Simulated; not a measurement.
Bulk crystal (Sn₂Pt) after relaxation:

```
Sn Pt
1.0
     0.00000    3.27675    3.27675
     3.27675    0.00000    3.27675
     3.27675    3.27675    0.00000
Sn Pt
2 1
Cartesian
  1.6384 1.6384 1.6384
  4.9151 4.9151 4.9151
  0.0000 0.0000 0.0000
```

Miller indices refer to the conventional cell of Fm-3m (No. 225), a = 6.553 Å, b = 6.553 Å, c = 6.553 Å, α = 90.00°, β = 90.00°, γ = 90.00°.

The (100) slab of 9 planes, 13.1 Å thick with 15 Å of vacuum as cut; outer planes Sn (top) and Sn (bottom).

Method: DFT PBE, scalar-relativistic, plane waves, PAW. Settings: cutoff 420 eV, Γ-centred mesh 8×8×1 on the computed 14-atom cell, Gaussian smearing of 0.10 eV; no spin polarisation. The cell repeats along c with a dipole correction in the vacuum.

The slab isn't stoichiometric (Sn5Pt2), so its surface energy depends on the chemical potentials; it is given with the excess atoms taken from the elements' standard states.

With the atoms at the bulk's places:

For the slab as cut, the surface energy in the limit rich in the excess atoms' elements is 0.44 J/m². The work function is 4.22 eV.

Task: What changes when all atoms relax?

Result: The energy falls by 0.051 J/m² a face, and the largest move is 0.16 Å.

| Quantity | Value |
| --- | --- |
| Surface energy in the limit rich in the excess atoms' elements | 0.39 J/m² |
| Work function | 4.21 eV |

```
plane (bottom to top)  atoms  spacing to next, bulk (Å)  relaxed (Å)  change (%)
                    1    Sn2                      1.638        1.774        +8.3
                    2     Pt                      1.638        1.494        -8.8
                    3    Sn2                      1.638        1.632        -0.4
                    4     Pt                      1.638        1.631        -0.5
                    5    Sn2                      1.638        1.631        -0.5
                    6     Pt                      1.638        1.632        -0.4
                    7    Sn2                      1.638        1.494        -8.8
                    8     Pt                      1.638        1.774        +8.3
                    9    Sn2
```

Slabs this thin can still miss converged surface energies by a few hundredths of a J/m² and work functions by about a tenth of an eV. Other terminations of this plane can be more stable.

Spin-orbit coupling is left out, which matters for the bands of heavy elements.

The top two spacings change in opposite senses (+8.3 and -8.8 %).

Wall time of the runs, where recorded: PBE cell relaxation (3 atoms), 13 s; PBE single point (2 runs, 3 to 14 atoms), 6 to 33 s each; PBE relaxation (14 atoms), 3.3 min. They ran on 4 threads of Arm Neoverse V1. Launch command: `dft run input.yaml --threads 4 --pin off --max-ram 10240MiB --backend cpu --events-out ev --progress --plain --runs-dir out`. The times give a sense of scale, and aren't a controlled comparison. The hosts were shared, so the times are rough. The program was a development build.
